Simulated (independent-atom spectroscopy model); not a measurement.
X-ray fluorescence of Ta₆S

Material: Ta₆S, density 15.36 g/cm³ (from a cell in the Crystallography Open Database). Simulated primary fluorescence of a thick homogeneous sample (Sherman equation, xraylib cascade cross sections); no secondary enhancement or detector response. Only a fixed set of main lines is modelled (Kα, Kβ; from Sc Lℓ, Lη, Lα, Lβ1-4,6,15, Lγ1-3; from Gd Mα and Mβ, which are rough), and Siegbahn partners within 80 eV are merged at their weighted mean. Lines under 1 keV or 0.3 % are left out.

Input settings:

```yaml
task: "xrf"
elements: ["Ta", "S"]
counts: [6, 1]
density: 15.36   # g/cm^3
photon_energy: 15.0   # keV
incidence_angle: 90   # deg
take_off_angle: 30   # deg
```

Conditions: 15 keV photons, incidence 90°, take-off 30° from the surface.

```tsv
energy (keV)	assignment	relative intensity	depth (μm)
1.709	Ta Mα1,2	3.1	0.26
1.766	Ta Mβ	0.61	0.15
7.173	Ta Lℓ	3.6	1.2
8.140	Ta Lα1,2	100.0	1.5
8.428	Ta Lη	1.8	1.6
9.213	Ta Lβ4	10.9	1.8
9.316	Ta Lβ6	1.4	1.9
9.343	Ta Lβ1	78.0	1.9
9.488	Ta Lβ3	14.5	1.9
9.651	Ta Lβ2,15	23.3	2.0
10.895	Ta Lγ1	10.0	1.3
11.251	Ta Lγ2,3	3.7	1.1
```

The depth is the 1/e sampling depth of each line in this geometry.

No peak is listed for S: its lines are not excited, lie outside the range or fall under the cut.
